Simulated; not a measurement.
Calculated with an electronic-structure code: SrIn₂Ir₂, settings compared

Run with:

```bash
dft run input.yaml --threads 1 --pin off --max-ram 2560MiB --backend cpu --events-out ev --progress --plain --runs-dir out
```

Input:

```yaml
crystal:
  lattice:
    - [0.0, 5.497679, 3.523449]
    - [0.0, -5.497679, 3.523449]
    - [6.268781, 0.0, -3.523449]
  atoms:
    - { symbol: Sr, position: [0.0, 0.0, 0.0] }
    - { symbol: Sr, position: [0.75, 0.25, 0.5] }
    - { symbol: In, position: [0.323, 0.677, 0.0] }
    - { symbol: In, position: [0.677, 0.323, 0.0] }
    - { symbol: In, position: [0.427, 0.573, 0.5] }
    - { symbol: In, position: [0.073, 0.927, 0.5] }
    - { symbol: Ir, position: [0.3698, 0.3698, 0.7396] }
    - { symbol: Ir, position: [0.6302, 0.6302, 0.2604] }
    - { symbol: Ir, position: [0.3802, 0.8802, 0.7604] }
    - { symbol: Ir, position: [0.1198, 0.6198, 0.2396] }
  symmetry: { tolerance: 0.0003 }
kpoints:
  mp_grid: { grid: [4, 4, 4], shift: [0, 0, 0] }
magnetization:
  spin_polarized: false
scf:
  occupations: { method: fermi_dirac, width: 0.0325 }
hamiltonian:
  pseudopotentials: { kind: paw }
  xc: pbesol
basis:
  ecutwfc: 420
output:
  forces: true
  stress: true
  eigenvalues: true
```

Origin of the cell: a known structure type with other elements, at an estimated volume, so it need not be a known compound.

Output of this run (shortened):

```
Pseudopotentials: kind: paw
Pseudopotential: Sr, paw, valence charge 10, recommended cutoff 420 eV (normal), Sr.paw
Pseudopotential: In, paw, valence charge 13, recommended cutoff 420 eV (normal), In.paw
Pseudopotential: Ir, paw, valence charge 17, recommended cutoff 420 eV (normal), Ir.paw
Functional definition: PBEsol
  exchange = pbesol_x
  correlation = pbesol_c
Crystal: 10 atoms, lattice volume = 242.863 Å³
Basis set: ecut = 420 eV, 4721 PW (Γ), exchange–correlation on 90×90×100 points (8 copies of the dense FFT grid, shifted against one another)
Bands: 84, of which v1, the nominal top of the filled ones, is band 70 counted from 1 (69 counted from 0)
Symmetry: 8 space group operations
Space group: Fddd (ITA 70), of the structure as read, at distance tolerance 1.9e-3 Å
k-points: 18 of 64
[… 8 lines left out …]
Initial density: superposition of atomic densities (neutral atoms: chi_scale 0, normalization atom), corrected by the library's trained network
Functional: x = pbesol(κ = 0.804, μ = 0.123457), c = pbesol(β = 0.046)
SCF iter   1: F=—  HF=-76280.825574 eV  Δρ=5.15e-3  dr2=5.79e-2  defer=18
SCF iter   2: F=—  HF=-76280.822584 eV  Δρ=3.00e-3  dr2=3.33e-2  defer=86
SCF iter   3: F=—  HF=-76280.816891 eV  Δρ=7.83e-4  dr2=1.53e-3  defer=86
SCF iter   4: F=—  HF=-76280.816703 eV  Δρ=2.65e-4  dr2=3.78e-4  defer=86
SCF iter   5: F=—  HF=-76280.816669 eV  Δρ=1.21e-4  dr2=1.07e-4  defer=86
SCF iter   6: F=—  HF=-76280.816665 eV  Δρ=4.39e-5  dr2=1.75e-5  defer=86
SCF iter   7: F=—  HF=-76280.816590 eV  Δρ=1.60e-5  dr2=2.27e-6  defer=86
SCF iter   8: F=—  HF=-76280.816590 eV  Δρ=4.05e-6  dr2=1.24e-7  defer=86
SCF iter   9: F=-76280.816590 eV  HF=-76280.816590 eV  Δρ=1.49e-6  dr2=1.35e-8
SCF 1 converged in 9 iterations: F = -76280.816590 eV  dr2 = 1.35e-8
SCF converged after 9 iterations
Free energy (F): -76280.816590 eV
Harris-Foulkes:  -76280.816590 eV  (|F-HF|=1.04e-8)
Internal energy: -76280.800543 eV  (E = F + TS)
E sigma→0 (E₀):  -76280.808567 eV
Entropy (-TS):   -0.016047 eV (-1.605 meV/atom)
Fermi energy:    12.026864 eV
--- Per-component energies (eV) ---
  E_band       = -1266.712964
  E_kinetic    = 3980.622557
  E_local      = -15573.804330  (includes V_loc(G=0)·N_el)
  E_nonlocal   = 2192.948556
  E_hartree    = 6148.627769
  E_xc         = -2268.125951
  E_vxc        = -1927.427594  (∫ρ·V_xc dr)
  E_paw        = -57982.858488  (= ΣΔE_a)
  E_vpaw       = -2236.321753  (= ΣTr[D̂ρ^β])
  E_aug_tail   = 0.000342  (compensation charges beyond the density's cutoff)
  E_ewald      = -12780.484443
  E_core_change = 2.273444  (= ΣΔE_core)
  E_smearing   = -0.016047  (= −TS)
  Σ components = -76280.816590   (vs F -76280.816590, Δ=0.00e0)
--- Forces (eV/Å), atoms counted from 1 ---
  atom   1  Sr     0.000000     0.000000     0.000000
  atom   2  Sr     0.000000     0.000000     0.000000
[… 3 lines left out …]
  atom   6  In     0.000000    -0.676284    -0.000000
  atom   7  Ir     1.149199     0.000000     0.000000
  atom   8  Ir    -1.149199    -0.000000     0.000000
  atom   9  Ir    -1.149199     0.000000     0.000000
  atom  10  Ir     1.149199    -0.000000     0.000000
  max |Σ_I F_I| component: 2.22e-16 eV/Å
--- Stress (GPa, compression-positive) ---
       14.421290       0.000000       0.000000
        0.000000       4.535047       0.000000
        0.000000       0.000000       5.088420
  P = ⅓ Tr σ = 8.0149 GPa (80.149 kbar)
```

The same input was run again with these changes:

1. `scf.occupations.method` fermi_dirac → methfessel_paxton; `scf.occupations.width` 0.0325 → 0.3
2. `kpoints.mp_grid.grid` [4, 4, 4] → [6, 6, 6]; `scf.eigensolver.kind` default → davidson
3. `scf.occupations.method` fermi_dirac → cold; `scf.occupations.width` 0.0325 → 0.05; `scf.initial_density.chi_scale` default → 0.0
4. `scf.max_iter` default → "yes please"

| run | end | SCF iterations | P (GPa) | max force component (eV/Å) | moment (μB) | ΔE(σ→0) (meV/atom) |
| --- | --- | --- | --- | --- | --- | --- |
| base | converged | 9 | 8.01 | 1.149 | – | 0 |
| 1 | converged | 9 | 8.01 | 1.156 | – | 0.11 |
| 2 | converged | 8 | 8.00 | 1.201 | – | -2.02 |
| 3 | converged | 10 | 8.02 | 1.144 | – | 0.10 |
| 4 | input refused | 0 | – | – | – | – |

Energies are compared only where functional, datasets, charge and starting cell are the same.

Caveats of the base run: no moments, though an odd count or open d shells may carry them; no spin-orbit coupling, though heavy elements are present.

Run 1: wide smearing.

The base run ran for 13 s on 1 thread of Intel(R) Xeon(R) 6975P-C (Granite Rapids), with other jobs on the host, peak memory 0.72 GiB, from the program's own first density.
